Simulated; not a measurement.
CdTe:
```cif
data_Cd4Te4
_chemical_formula_sum 'Cd4 Te4'
_space_group_name_H-M_alt 'Fm-3m'
_space_group_IT_number 225
_space_group_name_Hall '-F 4 2 3'
_cell_length_a 5.92931
_cell_length_b 5.92931
_cell_length_c 5.92931
_cell_angle_alpha 90.000
_cell_angle_beta 90.000
_cell_angle_gamma 90.000
loop_
_atom_site_label
_atom_site_type_symbol
_atom_site_symmetry_multiplicity
_atom_site_Wyckoff_symbol
_atom_site_fract_x
_atom_site_fract_y
_atom_site_fract_z
_atom_site_occupancy
Cd1 Cd 4 a 0.00000 0.00000 0.00000 1
Te1 Te 4 b 0.50000 0.50000 0.50000 1
```
(The calculation used a cell of 2 atoms; values per cell refer to that cell.)

Relaxed with LDA.

Decompose the optical modes at the zone centre into irreducible representations, and say which are infrared and Raman allowed.

Point group m-3m: Γ_opt = T1u. Infrared: T1u. Raman: none.

Assign frequencies (DFPT, LDA (plane waves, PAW)).

T1u 93 cm⁻¹.

This is a known high-pressure phase of the composition, computed here at zero pressure and temperature. The cell was relaxed with LDA under the symmetry of its start; of distortions, only those at the zone centre were tested. As this level gives no gap, phonon frequencies hold no LO–TO term and depend on the k-mesh and smearing (Fermi–Dirac, 0.1 eV here). Spin–orbit coupling is left out wherever it is not named.

Potentials: the later of the program's two PAW sets.
